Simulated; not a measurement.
Q: CuRhO₂ in space group R-3m (No. 166; Cu on 3a, Rh on 3b, O on 6c) is relaxed with plane-wave PAW PBE. What lattice parameters of the conventional cell result?

A: a = 3.122 Å, c = 17.115 Å.

Q: Give the free coordinates with the occupied sites.

A: In one choice of origin and axes:

```json
[
 {"atom": "Cu", "site": "3a", "symmetry": "-3m", "x": "0.0000", "y": "0.0000", "z": "0.0000"},
 {"atom": "Rh", "site": "3b", "symmetry": "-3m", "x": "0.0000", "y": "0.0000", "z": "0.5000"},
 {"atom": "O", "site": "6c", "symmetry": "3m", "x": "0.0000", "y": "0.0000", "z": "0.1079"}
]
```

Q: Is it a metal or does it have a gap at this level?

A: A gap of 0.65 eV, indirect.

The first step of the workflow began from a Materials Project structure, measured or hypothetical; the Crystallography Open Database files this formula in space group No. 166, but the cells were not matched. Its standing as an ambient phase is unchecked. The PBE relaxation kept the symmetry of its start; whether a distortion lowers the energy is not shown. No spin polarisation was allowed. No Hubbard U is applied. Spin–orbit coupling is left out wherever it is not named.

Potentials: the later of the program's two PAW sets.
